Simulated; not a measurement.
PbS (rock salt)

```cif
data_Pb4S4
_chemical_formula_sum 'Pb4 S4'
_space_group_name_H-M_alt 'Fm-3m'
_space_group_IT_number 225
_space_group_name_Hall '-F 4 2 3'
_cell_length_a 5.90274
_cell_length_b 5.90274
_cell_length_c 5.90274
_cell_angle_alpha 90.000
_cell_angle_beta 90.000
_cell_angle_gamma 90.000
loop_
_atom_site_label
_atom_site_type_symbol
_atom_site_symmetry_multiplicity
_atom_site_Wyckoff_symbol
_atom_site_fract_x
_atom_site_fract_y
_atom_site_fract_z
_atom_site_occupancy
Pb1 Pb 4 a 0.00000 0.00000 0.00000 1
S1 S 4 b 0.50000 0.50000 0.50000 1
```
(The calculation used a cell of 2 atoms; values per cell refer to that cell.)

This relaxed cell (volume V₀) is scaled evenly in all directions, its shape held. Symmetry pins the atoms to their sites.

All values below come from PBEsol (plane waves to 420 eV, PAW, scalar-relativistic). k mesh 10×10×10 (Γ-centred), Fermi-Dirac smearing 0.05 eV. Energies are smeared free energies. PbS was relaxed with its symmetry unable to fall. Spin-orbit coupling is left out, though Pb is heavy. The PAW data are the program's earlier set. The relaxation of PbS began in Pnma and ended in this group. ΔE is measured from the relaxed starting cell.

| V (Å³/atom) | ΔE (meV/atom) |
|---|---|
| 23.137 | 57.3 |
| 23.651 | 35.3 |
| 24.166 | 19.2 |
| 24.680 | 8.2 |
| 25.194 | 2.0 |
| 25.708 | 0.0 |
| 26.222 | 1.8 |
| 26.736 | 7.2 |
| 27.251 | 15.6 |
| 27.765 | 26.8 |
| 28.279 | 40.5 |

Problem. What is the fitted pressure derivative B₀′?

Solution. 4.2.

Problem. What bulk modulus B₀ follows from a third-order Birch-Murnaghan fit?

Solution. 59.6 GPa. Check by three points about V = 25.708 Å³/atom, step 0.514: d²E/dV² ≈ (2.0 − 2·0.0 + 1.8) meV / 0.514² = 0.0144 eV/Å⁶, and V·d²E/dV² × 160.2 = 59.2 GPa.

(A scan under strain: stresses follow from slopes of the energy per volume, elastic moduli from its curvatures.)
